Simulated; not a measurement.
With PBE in a plane-wave PAW code, LaAs in the rock salt structure (Fm-3m) relaxes to a = 6.194 Å. As has 6 nearest neighbours from 3.10 Å (octahedral); La has 6 nearest neighbours from 3.10 Å (octahedral). Against the elements it lies at -1.57 eV/atom, with no fitted shifts.

Electronic character: metallic (no gap).

The bulk modulus is 64.9 GPa.

The workflow started from an entry of the Crystallography Open Database (COD). Its standing as an ambient phase is unchecked. The cell was relaxed with PBE under the symmetry of its start; its stability against distortions is not shown here. A small band overlap can be real or an error of a semilocal functional. The references are the lowest solids computed at this level, not always the standard phases. Spin–orbit coupling is left out wherever it is not named.

Potentials: the later of the program's two PAW sets.
